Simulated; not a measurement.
The relaxed structure here is a generated cell of Mg2Si: the first start was made by placing the elements on the sites of a structure type, and the end was not matched to a known phase here, so it may be hypothetical. Known forms of Mg2Si include space group No. 225.

One stationary structure of Mg₂Si. Calculation: PBEsol (plane waves to 420 eV, PAW, scalar-relativistic).

```cif
data_Mg4Si2
_chemical_formula_sum 'Mg4 Si2'
_space_group_name_H-M_alt 'P 1'
_space_group_IT_number 1
_cell_length_a 6.73175
_cell_length_b 5.66132
_cell_length_c 5.08659
_cell_angle_alpha 77.355
_cell_angle_beta 55.144
_cell_angle_gamma 47.501
loop_
_space_group_symop_operation_xyz
  'x, y, z'
loop_
_atom_site_label
_atom_site_type_symbol
_atom_site_fract_x
_atom_site_fract_y
_atom_site_fract_z
_atom_site_occupancy
Mg1 Mg 0.67211 0.32789 0.67211 1
Mg2 Mg 0.32789 0.67211 0.32789 1
Mg3 Mg 0.57789 0.92211 0.57789 1
Mg4 Mg 0.92211 0.57789 0.92211 1
Si1 Si 0.00000 0.00000 0.00000 1
Si2 Si 0.25000 0.25000 0.25000 1
```

Find the space group and the Wyckoff positions (tolerance 0.01 Å).

Space group Fddd, origin choice 1 (No. 70); a = 5.021 Å, b = 8.848 Å, c = 10.148 Å, α = β = γ = 90.00°

| atom | site | symmetry | x | y | z |
|---|---|---|---|---|---|
| Mg | 16f | .2. | 0.0000 | 0.3279 | 0.0000 |
| Si | 8a | 222 | 0.0000 | 0.0000 | 0.0000 |

This is the AFLOW prototype A2B_oF24_70_e_a (C54, as in TiSi2).

Give the shortest distances between elements (the closest pairs, up to four, under 3.6 Å).

Mg–Mg 2.86 Å; Mg–Si 2.90 Å; Si–Si 3.59 Å.

The volume per atom is 18.79 Å³ and the band gap is zero (metallic). The density of states at the Fermi level is about 0.30 states/eV/atom (0.05 eV Fermi–Dirac broadening, 12×12×12 k-mesh).

No spin polarisation in the result.

The run could not lose the symmetry of its start, so the end can be a saddle point.
